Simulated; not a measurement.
## TaSiGe: what symmetry allows forces and stress to be

```
CELL_PARAMETERS angstrom
4.91063 0.00000 0.00000
-2.45532 4.25273 0.00000
0.00000 0.00000 6.70064
ATOMIC_POSITIONS crystal
Ta 0.33705 0.16852 0.50000
Ta 0.83148 0.16852 0.16667
Ta 0.83677 0.67353 0.83333
Si 0.00873 0.50437 0.50000
Si 0.49563 0.50437 0.16667
Si 0.49563 0.99127 0.83333
Ge 0.65631 0.82815 0.50000
Ge 0.17184 0.82815 0.16667
Ge 0.17184 0.34369 0.83333
```

Level of theory: DFT PBE, scalar-relativistic, plane waves, PAW.

Cutoff 420 eV; k points 9×9×6 on the computed 9-atom cell (Γ-centred); Gaussian smearing, width 0.10 eV; no spin polarisation.

This distorted cell has space group C2, with 2 operations.

Task: Without a calculation: in which directions can each atom feel a force?

Result: A force must be left unchanged by every operation that keeps its atom in place, so it lies in the space that those operations leave fixed. Atoms that the group maps onto each other feel forces of one size.
```json
{"atom": "Ta1", "site symmetry": "1", "operations at the site": "1", "equivalent to atom": "1", "allowed force (Cartesian)": "any direction"}
{"atom": "Ta2", "site symmetry": "1", "operations at the site": "1", "equivalent to atom": "1", "allowed force (Cartesian)": "any direction"}
{"atom": "Ta3", "site symmetry": "2", "operations at the site": "2", "equivalent to atom": "3", "allowed force (Cartesian)": "along (0.00, 1.00, 0.00)"}
{"atom": "Si4", "site symmetry": "1", "operations at the site": "1", "equivalent to atom": "4", "allowed force (Cartesian)": "any direction"}
{"atom": "Si5", "site symmetry": "1", "operations at the site": "1", "equivalent to atom": "4", "allowed force (Cartesian)": "any direction"}
{"atom": "Si6", "site symmetry": "2", "operations at the site": "2", "equivalent to atom": "6", "allowed force (Cartesian)": "along (0.00, 1.00, 0.00)"}
{"atom": "Ge7", "site symmetry": "1", "operations at the site": "1", "equivalent to atom": "7", "allowed force (Cartesian)": "any direction"}
{"atom": "Ge8", "site symmetry": "1", "operations at the site": "1", "equivalent to atom": "7", "allowed force (Cartesian)": "any direction"}
{"atom": "Ge9", "site symmetry": "2", "operations at the site": "2", "equivalent to atom": "9", "allowed force (Cartesian)": "along (0.00, 1.00, 0.00)"}
```

That leaves 12 independent force components of 27, tied by 1 condition that the forces sum to zero, so 11 remain. A relaxation in this cell that keeps the symmetry moves the atoms in these directions alone.

Task: And the stress tensor?

Result: It must be invariant under the point group, which leaves 4 independent components: yz, xy vanish.

Task: Do the computed values obey this?

Result: Yes. Forces (eV/Å):
```
Ta1 -0.020  0.057  0.004
Ta2  0.020  0.057 -0.004
Ta3  0.000 -0.483  0.000
Si4  0.005  0.046  0.042
Si5 -0.005  0.046 -0.042
Si6  0.000  0.073  0.000
Ge7 -0.018  0.036 -0.054
Ge8  0.018  0.036  0.054
Ge9  0.000  0.130  0.000
```

Stress (GPa, compression positive, xx yy zz yz xz xy): -0.41 -0.31 -0.02 0.00 0.32 0.00. The program imposes the same operations on density, forces and stress, so this confirms the analysis and is no independent test of the calculation.

Spin–orbit coupling is left out, which can shift energies with elements as heavy as these.

Run time: the PBE single point behind this (9 atoms in its input) took 34 s of wall time on 2 threads (processor not recorded). The program was a development build.
